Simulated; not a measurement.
CsBr (CsCl type, Pm-3m) at seven volumes, PBEsol in a plane-wave PAW code, scaled uniformly. One row is withheld.

```
V (Å³/atom)  P (GPa)  gap on the k-mesh (eV)
-----------  -------  ----------------------
34.735             ?                       ?
35.880          1.15                    4.66
37.025          0.52                    4.56
38.170          0.00                    4.45
39.316         -0.43                    4.34
40.461         -0.79                    4.24
41.606         -1.08                    4.15
```

**Question.** Fit the shown pressures and predict the withheld one.

**Answer.** P = (3/2)B₀(x^(7/2) − x^(5/2))[1 + (3/4)(B′ − 4)(x − 1)] with x = (V₀/V)^(2/3). Least squares on the six rows gives V₀ = 38.169 Å³/atom, B₀ = 15.8 GPa, B′ = 5.32. At V = 34.735, x = 1.0649 and P = 1.91 GPa. The run itself gave 1.91 GPa.

**Question.** Do the same for the gap.

**Answer.** A parabola in y = ln(V/V₀) gives E_g = 4.45 + (-3.5)y + (0)y² eV; at y = -0.0943 that is 4.78 eV. The run gave 4.59 eV, so one smooth curve does not hold; the edges may move to other bands or points.

The PBEsol relaxation kept the symmetry of its start. Spin–orbit coupling is left out wherever it is not named.

Potentials: the later of the program's two PAW sets.
